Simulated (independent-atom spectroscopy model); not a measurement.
## X-ray reflectivity of IrO₂ / InSb / Ag / ZnSe / GaAs

Model calculation of the specular X-ray reflectivity by Parratt recursion with Névot-Croce roughness and Henke factors; no beam divergence or background; θ is the grazing angle of incidence, not 2θ. Photon energy 8047.8 eV; layers from the top.

| layer | density (g/cm³) | thickness (nm) | roughness of its top (nm) |
| --- | --- | --- | --- |
| IrO₂ | 10.6 | 11.6 | 0.84 |
| InSb | 4.96 | 6.38 | 0.36 |
| Ag | 10.01 | 8.32 | 0.88 |
| ZnSe | 4.76 | 1.64 | 0.55 |
| GaAs | 5.32 | substrate | 0.52 |

```tsv
θ (°)	log₁₀ R
0.09	-0.02
0.13	-0.02
0.17	-0.03
0.21	-0.04
0.25	-0.05
0.29	-0.07
0.33	-0.10
0.37	-0.19
0.41	-0.34
0.45	-0.32
0.49	-0.63
0.53	-2.17
0.57	-1.56
0.61	-1.58
0.65	-1.87
0.69	-1.74
0.73	-1.90
0.77	-2.62
0.81	-2.66
0.85	-2.43
0.89	-2.93
0.93	-3.39
0.97	-2.50
1.01	-2.36
1.05	-2.60
1.09	-3.18
1.13	-3.56
1.17	-3.60
1.21	-4.10
1.25	-3.65
1.29	-3.28
1.33	-3.33
1.37	-3.82
1.41	-4.59
1.45	-3.89
1.49	-3.75
1.53	-3.96
1.57	-4.28
1.61	-4.34
1.65	-4.48
```

The reflectivity stays below one half from 0.41° on. Away from its ends the grid shows 7 minima deeper than 0.02 in log₁₀ R, and log₁₀ R is -4.5 at 1.65°. Above the critical angle this step would barely resolve the fastest fringes.
